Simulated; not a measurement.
TiO2:
```
TiO2
1.0
    5.97534     0.00000     0.00000
    0.00000     3.77137     0.00000
    0.00000     0.00000     9.04454
Ti O
4 8
Direct
  0.49467   0.25000   0.86395
  0.50533   0.75000   0.13605
  0.00533   0.75000   0.36395
  0.99467   0.25000   0.63605
  0.46752   0.75000   0.91740
  0.53248   0.25000   0.08260
  0.03248   0.25000   0.41740
  0.96752   0.75000   0.58260
  0.74792   0.25000   0.75930
  0.25208   0.75000   0.24070
  0.75208   0.75000   0.25930
  0.24792   0.25000   0.74070
```

Cartesian axes are those of the cell as given.

Q: Give the high-frequency dielectric tensor and the Born effective charge tensors of the independent atoms from DFPT, PBE in a plane-wave PAW code.

A: 
ε∞:
```
4.32  0.00  0.00
0.00  4.41  0.00
0.00  0.00  4.25
```
Z* of atom 1 (Ti), rows: field, columns: displacement, in e:
```
5.49  0.00  0.24
0.00  5.67  0.00
0.08  0.00  5.12
```
Z* of atom 5 (O), rows: field, columns: displacement, in e:
```
-0.72   0.00  -0.12
 0.00  -4.73   0.00
-0.13   0.00  -2.75
```
Z* of atom 9 (O), rows: field, columns: displacement, in e:
```
-4.77   0.00   2.88
 0.00  -0.94   0.00
 2.76   0.00  -2.37
```

Static charges for comparison (Bader): Ti1 +2.24, O5 -1.17, O9 -1.07 e. Born charges measure polarisation by displacement and can exceed these by far.

Space group Pnma. The workflow started from a Materials Project entry (that database holds measured and hypothetical structures alike); the Crystallography Open Database files this formula in space group No. 62, but the cells were not matched. It is not the phase usual at ambient conditions (space group No. 61, 136, 141). The PBE relaxation kept the symmetry of its start; phonons on a q-mesh show no instability. No spin polarisation was allowed.

Potentials: the later of the program's two PAW sets.
